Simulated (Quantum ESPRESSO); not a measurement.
Field gradients of TlF from the PAW reconstruction of the field gradient on a scalar-relativistic PBE ground state (a modified build of Quantum ESPRESSO, JTH datasets). The input of pw.x:

```
&CONTROL
  calculation = 'scf'
  prefix = 'x'
  pseudo_dir = './pseudo'
  outdir = './out'
  tprnfor = .true.
/
&SYSTEM
  ibrav = 0
  nat = 4
  ntyp = 2
  ecutwfc = 45
  ecutrho = 180
  occupations = 'fixed'
  nbnd = 24
/
&ELECTRONS
  conv_thr = 1e-11
/
ATOMIC_SPECIES
Tl 204.380 Tl.GGA_PBE-JTH.UPF
F 18.998 F.GGA_PBE-JTH.UPF
CELL_PARAMETERS angstrom
    3.688930000000     0.000000000000     0.000000000000
    0.000000000000     3.688930000000     0.000000000000
    0.000000000000     0.000000000000     6.223580000000
ATOMIC_POSITIONS crystal
Tl     0.000000000000     0.500000000000     0.750597168928
Tl     0.500000000000     0.000000000000     0.249402831072
F      0.500000000000     0.000000000000     0.864230000000
F      0.000000000000     0.500000000000     0.135770000000
K_POINTS automatic
6 6 4 0 0 0
```
The cell was made here from a computed Materials Project entry: Tl1 and its equivalents moved by 0.04 Å along (0.00, 0.00, 1.00), space group kept. The parent is TlF in P4/nmm; whether this form has been observed was not checked. Stability against distortions was not tested.

Vzz is the sum of three terms, each taken along its main axis: the smooth valence density, the ions (nucleus and frozen core) with the augmentation charges of all other spheres, and the all-electron minus smooth density in the atom's own sphere. The split hangs on the datasets.  Cores are frozen. Against all-electron runs on small test molecules, this scheme's |Vzz| missed by −6 to +4 % (−29 % in KF) on F. Tl had no test against all-electron runs. Spin–orbit coupling is left out, a limit on Tl.

```
site             smooth valence density  ions and other spheres  own sphere  Vzz (a.u.)
---------------  ----------------------  ----------------------  ----------  ----------
Tl (atoms 1, 2)                  -0.007                   0.003           …           …
F (atoms 3, 4)                    0.080                  -0.062           …           …
```

Problem. Complete the blanks.

Solution. 
- Tl (atoms 1, 2), own sphere: -1.467
- Tl (atoms 1, 2), Vzz (a.u.): -1.471
- F (atoms 3, 4), own sphere: 0.076
- F (atoms 3, 4), Vzz (a.u.): 0.094
